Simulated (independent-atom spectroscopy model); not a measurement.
**X-ray reflectivity of MoSe₂ / GaAs**

Simulated: specular X-ray reflectivity by Parratt recursion with Névot-Croce roughness and Henke factors; no beam divergence or background; θ is the grazing angle of incidence, not 2θ. Photon energy 8047.8 eV; layers from the top.

```tsv
layer	density (g/cm³)	thickness (nm)	roughness of its top (nm)
MoSe₂	6.55	49	0.69
GaAs	5.32	substrate	0.42
```

| θ (°) | log₁₀ R |
| --- | --- |
| 0.07 | -0.01 |
| 0.09 | -0.01 |
| 0.11 | -0.01 |
| 0.13 | -0.02 |
| 0.15 | -0.02 |
| 0.17 | -0.02 |
| 0.19 | -0.03 |
| 0.21 | -0.03 |
| 0.23 | -0.04 |
| 0.25 | -0.04 |
| 0.27 | -0.05 |
| 0.29 | -0.07 |
| 0.31 | -0.09 |
| 0.33 | -0.14 |
| 0.35 | -0.42 |
| 0.37 | -0.64 |
| 0.39 | -1.03 |
| 0.41 | -1.01 |
| 0.43 | -1.33 |
| 0.45 | -1.41 |
| 0.47 | -1.40 |
| 0.49 | -1.71 |
| 0.51 | -1.78 |
| 0.53 | -1.71 |
| 0.55 | -1.92 |
| 0.57 | -2.16 |
| 0.59 | -2.03 |
| 0.61 | -2.06 |
| 0.63 | -2.34 |
| 0.65 | -2.44 |
| 0.67 | -2.29 |
| 0.69 | -2.37 |
| 0.71 | -2.66 |
| 0.73 | -2.70 |
| 0.75 | -2.55 |
| 0.77 | -2.63 |
| 0.79 | -2.92 |
| 0.81 | -2.97 |
| 0.83 | -2.80 |
| 0.85 | -2.86 |

The reflectivity stays below one half from 0.35° on. Away from its ends the grid shows 6 minima deeper than 0.02 in log₁₀ R, and log₁₀ R is -2.9 at 0.85°.
